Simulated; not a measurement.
NiS$_{2}$:
```
CELL_PARAMETERS angstrom
      3.94043     0.00000     0.00000
      0.00000     5.21941     0.00000
     -2.20333     0.00000     4.83527
ATOMIC_POSITIONS crystal
  Ni 0.00000 0.00000 0.50000
  Ni 0.00000 0.50000 0.00000
  S  0.15737 0.88303 0.17059
  S  0.84263 0.38303 0.32941
  S  0.15737 0.61697 0.67059
  S  0.84263 0.11697 0.82941
```

Relaxed with r²SCAN+D4.

Give charges and volumes of the independent atoms from Bader basins, r²SCAN+D4 (plane waves, PAW).



```
atom  Bader charge (e)  Bader volume (Å³)
----  ----------------  -----------------
Ni1              +0.58               11.6
S3               -0.29               19.1
```

Space group P2_1/c. The workflow started from a Materials Project entry (that database holds measured and hypothetical structures alike); the Crystallography Open Database copy checked does not list it. COD files the formula under space group No. 205, so this cell is another polymorph or a model. Whether it is the stable phase at ambient conditions was not checked. The cell was relaxed with r²SCAN+D4 under the symmetry of its start; its stability against distortions is not shown here. The run is not spin-polarised.

Potentials: the later of the program's two PAW sets.
